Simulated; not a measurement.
**How far is this ZnSe₂ from the hull?**

Computed with DFT PBE, scalar-relativistic, plane waves, PAW. Settings: cutoff 420 eV, Γ-centred meshes spaced at most about 0.3 Å⁻¹, and about 0.25 Å⁻¹ or finer for metals (2π included), Gaussian smearing. No spin polarisation.

Energies over the elements count from the elements' standard structures at the same level, with no fitted energy shifts.

These are static total energies at zero pressure. The reference form of Se is held partly by dispersion forces, which this level lacks.

The competitors are the elements and 2 reference phases of this chemical system (from databases or known types: ZnSe, ZnSe2), relaxed at the same level; other known phases may be missing.

The candidate was reached from: VO2 type (P4_2/mnm).

```
Zn Se
1.0
     6.04363    0.00000    0.00000
     0.00000    6.04363    0.00000
     0.00000    0.00000    3.85666
Zn Se
2 4
Direct
  0.00000 0.00000 0.00000
  0.50000 0.50000 0.50000
  0.31519 0.31519 0.00000
  0.68481 0.68481 0.00000
  0.81519 0.18481 0.50000
  0.18481 0.81519 0.50000
```

The lowest competing mixture at this composition:

```json
{"phase": "Se", "space group": "-", "source": "element", "share of atoms": "0.3333", "ΔE_f (eV/atom)": "0.000"}
{"phase": "ZnSe", "space group": "F-43m (No. 216)", "source": "Materials Project", "share of atoms": "0.6667", "ΔE_f (eV/atom)": "-0.713"}
```

Q: What are the hull's energy here, the candidate's formation energy and its margin?

A: The hull lies at -0.475 eV/atom, the weighted sum of the last column. The candidate has 0.086 eV/atom, which is 0.56 eV/atom above it. The candidate matches no cell in the subsets of the Crystallography Open Database and the Materials Project at hand. The margin is far too high for a likely synthesis. It has the rutile type.
